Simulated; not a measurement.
Mn3CuN:
```
Mn3CuN
1.0
    3.93115     0.00000     0.00000
    0.00000     3.93115     0.00000
    0.00000     0.00000     3.93115
Mn Cu N
3 1 1
Direct
  0.00000   0.50000   0.50000
  0.50000   0.00000   0.50000
  0.50000   0.50000   0.00000
  0.00000   0.00000   0.00000
  0.50000   0.50000   0.50000
```
The run started spin-polarised and ended ferromagnetic.

Relaxed with r²SCAN.

Task: Map the spin density (μB/Å³) on the plane through (0.000, 0.500, 0.500) spanned by u = [1, 0, 0] and v = [0, 1, 1] in lattice vectors, from the unnamed program at the r²SCAN level (PAW).

Result: x is the fraction of u, y of v (the angle between them is 90°; rows are the nearest grid lines); atoms in the plane: Mn at (0.00, 0.00), Cu at (0.00, 0.50), N at (0.50, 0.00).
```
|973000000000000000379|
|762000000000000000267|
|331000000000000000133|
|000000000000000000000|
|000000000000000000000|
|000000000000000000000|
|000000000000000000000|
|000000000000000000000|
|000000000000000000000|
|000000000000000000000|
|000000000000000000000|
|100000000000000000001|
|100000000000000000001|
|000000000000000000000|
|000000000000000000000|
|000000000000000000000|
|000000000000000000000|
|000000000000000000000|
|000000000000000000000|
|000000000000000000000|
|000000000000000000000|
|331000000000000000133|
|762000000000000000267|
|973000000000000000379|
```
Scale: ten equal steps from -0.074 (start of '0') to 7.61 (end of '9'), in the order '0123456789'; x runs from 0.000 to 1.00, y from 0.000 (bottom) to 1.00 (top).

The density is the valence pseudo-density with augmentation charge, so density and ELF within about 1 Å of a nucleus are not all-electron values.

Space group Pm-3m (anti-perovskite). The workflow started from a Materials Project entry (that database holds measured and hypothetical structures alike); the Crystallography Open Database copy checked does not list it. Its standing as an ambient phase is unchecked. The r²SCAN relaxation kept the symmetry of its start; its stability against distortions is not shown here. The final state is ferromagnetic, chosen from 4 collinear starts compared on coarse meshes (ties went to the first, and starts can fall back to one state), not a proven ground state. The program gave a warning on the electronic state, which may not be the lowest. No Hubbard U is applied. For itinerant 3d metals, meta-GGAs of the SCAN family and hybrids are commonly reported to give too large moments.

Potentials: the later of the program's two PAW sets.
